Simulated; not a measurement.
The elements of this relaxed trial crystal are hidden behind letters.

```
lattice vectors (Å)
  -1.4165    1.4165    5.6004
   1.4165   -1.4165    5.6004
   1.4165    1.4165   -5.6004
fractional positions
X 0.6197 0.6197 0.0000
X 0.3803 0.3803 0.0000
Z 0.1605 0.1605 0.0000
Z 0.8395 0.8395 0.0000
```

Method: DFT PBE, scalar-relativistic, plane waves, PAW. The final run on the 4-atom cell used 420 eV, a Γ-centred 22×22×22 mesh, 0.10 eV smearing and no spin polarisation.

| Property | Result |
| --- | --- |
| Space group | I4/mmm (No. 139) |
| Conventional cell | a = 2.833 Å, c = 11.201 Å |
| Volume per atom | 11.24 Å³ |
| Density | 4.72 g/cm³ |
| Formation energy | −2.30 eV/atom |
| Gap on the 22×22×22 mesh of the 4-atom cell | 0 eV (a metal) |

Energies are uncorrected and count from the elements' standard states at the same level.

Problem. X is a d-block element of period 4 and Z is a p-block element of period 2. Which elements are they?

Solution. X = Ti, Z = O, so the formula is TiO. Density times volume gives a mean mass of 4.72 × 11.24/1.6605 = 31.9 u per atom, and this set has 31.9 u. Ti has 4 O at 2.05 Å, 1 O at 2.46 Å and 5 Ti at 2.68–2.83 Å; around O lie 4 Ti at 2.05 Å and 1 Ti at 2.46 Å. Other sets within the hints have nearly the same mass, so mass alone doesn't settle it; this one was computed.

This cell was reached by moving the atoms of another relaxed cell at random and relaxing again, last within the group found; it had no such test of its own.

Wall times with 4 atoms in the input, where recorded: PBE single point (3 runs), 2.1 to 7.9 s each; PBE cell relaxation, 2.6 min. They ran on one thread of Intel Xeon Platinum 8488C (Sapphire Rapids). Launch command: `dft run input.yaml --threads 1 --pin off --max-ram 2560MiB --backend cpu --events-out ev --progress --plain --runs-dir out`. Each time covers all that its run computed. The hosts were shared with other jobs. The program was a development build.
